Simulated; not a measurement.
Polymorphs of AlN, each relaxed with PBE (plane waves, PAW):

A: wurtzite (P6_3mc), a = 3.130 Å, b = 3.130 Å, c = 5.017 Å, α = 90.00°, β = 90.00°, γ = 120.00°

B: CsCl type (Pm-3m), a = b = c = 2.613 Å, α = β = γ = 90.00°

C: zinc blende (F-43m), a = b = c = 4.4025 Å, α = β = γ = 90.00°

D: Pm-3n, a = b = c = 5.372 Å, α = β = γ = 90.00°

E: rock salt (Fm-3m), a = b = c = 4.070 Å, α = β = γ = 90.00°

### Question
Rank these by energy per atom at 0 K (lowest first), as PBE gives it.

### Answer
A (+0 meV/atom), C (+21 meV/atom), D (+113 meV/atom), E (+170 meV/atom), B (+1726 meV/atom)

### Question
Give each one's gap.

### Answer
A 4.04 eV; B no gap; C 3.31 eV; D 2.64 eV; E 4.44 eV.

Constructed cells (a structure type filled with these elements, in neither database checked): B. Typed or built starts, not in the databases checked: D. Not the usual ambient phase: B; D; E. All cells were relaxed under the symmetry of their starts (and spin orders); stability against distortions was not tested throughout.

Energies hold the estimated change up to a 700 eV cutoff; steps of a few meV lie near the error of the meshes.

Potentials: the earlier of the program's two PAW sets.
